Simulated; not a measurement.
The relaxed structure here is a generated cell of Cu3Sn: the first start was made by placing the elements on the sites of a structure type, and the end was not matched to a known phase here, so it may be hypothetical.

One stationary structure of Cu3Sn. Space group Pm-3n (No. 223), A15 (Cr3Si type). Method: r2SCAN (plane waves to 500 eV, PAW, scalar-relativistic).

Space group Pm-3n (No. 223); a = b = c = 4.846 Å, α = β = γ = 90.00°

| atom | site | symmetry | x | y | z |
|---|---|---|---|---|---|
| Cu | 6c | -4m.2 | 0.0000 | 0.5000 | 0.2500 |
| Sn | 2a | m-3. | 0.0000 | 0.0000 | 0.0000 |

Volume per atom: 14.22 Å³
Band gap: zero (metallic)
Density of states at the Fermi level: about 0.49 states/eV/atom (0.05 eV Fermi–Dirac broadening, 10×10×10 k-mesh)
Shortest distances: Cu–Cu 2.42 Å; Cu–Sn 2.71 Å
k-mesh: 10×10×10

Band energies at high-symmetry points (eV from the Fermi level; labels of this space group; no spin-orbit coupling), from −5 eV up to 5.0 eV:

```tsv
point	energies
Γ	-4.85 -4.85 -4.85 -4.66 -4.45 -4.45 -4.45 -4.11 -3.81 -3.81 -3.81 -3.75 -3.75 -3.18 -3.18 -3.18 -2.94 -2.94 -2.81 -2.81 -2.81 -2.81 -2.81 -2.81 -1.82 -1.82 -1.82 -1.77 -1.57 -1.57 2.18 2.18 2.18 2.69 3.77 3.77 4.60 4.60 4.60
X	-4.69 -4.69 -4.50 -4.50 -4.10 -4.10 -4.01 -4.01 -3.95 -3.95 -3.93 -3.93 -3.92 -3.92 -3.38 -3.38 -3.17 -3.17 -3.07 -3.07 -2.85 -2.85 -2.74 -2.74 -2.59 -2.59 -1.98 -1.98 -1.85 -1.85 -0.02 -0.02 0.26 0.26 4.87 4.87
M	-4.72 -4.70 -4.70 -4.64 -4.64 -4.43 -4.40 -4.39 -4.24 -4.16 -3.78 -3.78 -3.62 -3.62 -3.52 -3.52 -3.50 -3.48 -3.43 -3.43 -3.41 -3.24 -3.12 -3.12 -3.10 -2.90 -2.86 -2.83 -2.83 -2.56 -1.30 -0.34 -0.34 0.55 1.09 1.09 1.51 3.24
R	-4.08 -4.08 -4.08 -4.08 -4.08 -4.08 -3.80 -3.80 -3.80 -3.80 -3.80 -3.80 -3.65 -3.65 -3.65 -3.65 -3.10 -3.10 -3.10 -3.10 -3.10 -3.10 -2.63 -2.63 -2.63 -2.63 -2.63 -2.63 -2.51 -2.51
```

No spin polarisation in the result.

The run could not lose the symmetry of its start: the end is stationary, and may be a saddle point rather than a minimum.

All atoms sit on sites fixed by symmetry, so only the cell could relax.
